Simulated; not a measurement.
This cell of CdO (rock salt) is off equilibrium:

```
CdO
1.0
    0.00000     2.30176     2.30176
    2.30176     0.00000     2.30176
    2.30176     2.30176     0.00000
O Cd
1 1
Direct
  0.00000   0.00000   0.00000
  0.50000   0.50000   0.50000
```

Method: r2SCAN (plane waves to 500 eV, PAW, scalar-relativistic). k mesh 12×12×12 (Γ-centred), Fermi-Dirac smearing 0.05 eV. E stands for the smeared free energy. Stress and pressure are positive under compression. CdO was relaxed with its symmetry unable to fall.

**Question.** What is the stress tensor (GPa)?

**Answer.** 
```
   11.5      0.0      0.0
    0.0     11.5      0.0
    0.0      0.0     11.5
```
The pressure, a third of the trace, is 11.5 GPa.

**Question.** It is the relaxed cell scaled evenly to V/V₀ = 0.936, atoms relaxed where free. What is its energy relative to the relaxed cell?

**Answer.** 28.0 meV/atom.

(Under strain, the slope of the energy per volume gives the stress and its curvature an elastic modulus.)
